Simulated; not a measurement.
hypothetical FeGe (rock salt)

```xyz
2
Lattice="0.0000 2.5109 2.5109 2.5109 0.0000 2.5109 2.5109 2.5109 0.0000" Properties=species:S:1:pos:R:3 pbc="T T T"
Ge     0.0000     0.0000     0.0000
Fe     2.5109     2.5109     2.5109
```

This relaxed cell (volume V₀) is scaled evenly in all directions, its shape held. Symmetry pins the atoms to their sites.

Method: r2SCAN (plane waves to 500 eV, PAW, scalar-relativistic). k mesh 16×16×16 (Γ-centred), Fermi-Dirac smearing 0.05 eV. Energies are smeared free energies. Stress and pressure are positive under compression. FeGe was placed on the rocksalt prototype; in this space group it isn't among the measured cells at hand, so it is a hypothetical phase, unless it forms under other conditions; the measured ambient cells at hand have space group No. 198. FeGe was relaxed with its symmetry unable to fall. Relaxed FeGe ends ferromagnetic. The magnetic order is the one the run started from; other orders were not tried. The zero of ΔE is the relaxed starting cell. The last digit holds for this mesh only.

```tsv
V (Å³/atom)	ΔE (meV/atom)
14.248	49.3
14.644	26.5
15.040	11.3
15.435	withheld
15.831	0.0
16.227	2.6
16.623	10.1
17.019	22.0
17.414	37.5
```

**Question.** Fit a third-order Birch-Murnaghan form (E₀, V₀, B₀, B₀′ free) to the given rows and predict ΔE at V = 15.435.

**Answer.** Least squares on the 8 given rows: ΔE = E₀ + (9V₀B₀/16)·y²·[2 + (B₀′ − 4)y], y = (V₀/V)^(2/3) − 1, with V₀ = 15.823 Å³/atom, B₀ = 86.63 GPa (160.2 GPa = 1 eV/Å³; the term in eV is multiplied by 1000), B₀′ = 3.36, E₀ = -0.03 meV/atom; root-mean-square residual 0.05 meV/atom. At 15.435 the fit gives 2.6 meV/atom; the calculation gives 2.8 meV/atom, so the interpolation is off by -0.2 (-7.1 %). For the pressure the fit gives 2.2 GPa against the computed 2.3 GPa.

(Under strain, the slope of the energy per volume gives the stress and its curvature an elastic modulus.)
